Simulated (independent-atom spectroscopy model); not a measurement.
Simulated characterisation of LuNi₄B

Density 9.557 g/cm³ (from a DFT-relaxed cell); formula mass 421 g/mol; mass fractions Lu 41.6 %, Ni 55.8 %, B 2.6 %.

**Ion backscattering.** Simulated ion backscattering from a thin film (Rutherford cross sections with L'Ecuyer screening, mean atomic weights, no energy loss or resonances); ideal resolution, and atoms about as light as the ion give no peak.

Conditions: 0.2 MeV ¹H ions, scattering angle 150°.

```csv
energy (keV),assignment,relative intensity,kinematic factor,cross section (b/sr)
141.1,B,0.53,0.7055,0.914
187.6,Ni,65.6,0.9380,28.5
195.7,Lu,100.0,0.9787,174
```

**Neutron scattering length density.** Calculated from tabulated bound coherent scattering lengths (real part) and cross sections, with absorption scaled as 1/v; nuclear scattering only. The compound holds a resonant absorber, so the scattering length and the 1/v rule are uncertain.

Wavelength 4 Å.

| Item | Value |
| --- | --- |
| Scattering length density | 7.35 × 10⁻⁶ Å⁻² |
| Absorption coefficient | 26.2 cm⁻¹ |
| Incoherent coefficient | 0.317 cm⁻¹ |
| N × coherent cross section (no crystal structure) | 0.866 cm⁻¹ |
| 1/e length, absorption and incoherent | 0.378 mm |
| X-ray scattering length density at Cu Kα (rₑNΣf₁, Henke) | 65.3 × 10⁻⁶ Å⁻² |
